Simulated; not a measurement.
Y (hcp (Mg type), P6_3/mmc) at seven volumes, PBEsol in a plane-wave PAW code, shape and atoms relaxed at each. One row is withheld.

```
V (Å³/atom)  P (GPa)
-----------  -------
28.484          4.57
29.423          2.87
30.363             ?
31.302          0.00
32.241         -1.21
33.180         -2.29
34.119         -3.24
```

**Question.** Fit the shown pressures and predict the withheld one.

**Answer.** P = (3/2)B₀(x^(7/2) − x^(5/2))[1 + (3/4)(B′ − 4)(x − 1)] with x = (V₀/V)^(2/3). Least squares on the six rows gives V₀ = 31.300 Å³/atom, B₀ = 42.6 GPa, B′ = 2.82. At V = 30.363, x = 1.0205 and P = 1.35 GPa. The run itself gave 1.36 GPa.

The cell was relaxed with PBEsol under the symmetry of its start; phonons on a q-mesh show no instability. The workflow began spin-polarised and lost its moments.

Potentials: the earlier of the program's two PAW sets. The files were generated under PBE; for other functionals the program regenerates the frozen cores, and for LDA and PBEsol the local potential too.
